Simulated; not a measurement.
Data:

RbI:
```cif
data_I4Rb4
_chemical_formula_sum 'Rb4 I4'
_space_group_name_H-M_alt 'Fm-3m'
_space_group_IT_number 225
_space_group_name_Hall '-F 4 2 3'
_cell_length_a 7.10465
_cell_length_b 7.10465
_cell_length_c 7.10465
_cell_angle_alpha 90.000
_cell_angle_beta 90.000
_cell_angle_gamma 90.000
loop_
_atom_site_label
_atom_site_type_symbol
_atom_site_symmetry_multiplicity
_atom_site_Wyckoff_symbol
_atom_site_fract_x
_atom_site_fract_y
_atom_site_fract_z
_atom_site_occupancy
Rb1 Rb 4 a 0.00000 0.00000 0.00000 1
I1 I 4 b 0.50000 0.50000 0.50000 1
```
(The calculation used a cell of 2 atoms; values per cell refer to that cell.)

This is the LDA-relaxed structure.

Problem. All from plane-wave PAW LDA, unless another level is named. Predict the band gap.

Solution. 3.74 eV (direct).

Problem. What about the weight of the conduction-edge state by species (Voronoi cells)?

Solution. Rb 56 %, I 44 %.

Problem. And the valence-band maximum?

Solution. at Γ.

Problem. Give the weight of the valence-edge state by species (Voronoi cells).

Solution. I 94 %, Rb 6 %.

Symmetry was held in the LDA relaxation; phonons on a q-mesh show no instability. Scalar-relativistic: spin–orbit coupling is off unless named, which matters more the heavier the elements.

Potentials: the later of the program's two PAW sets.
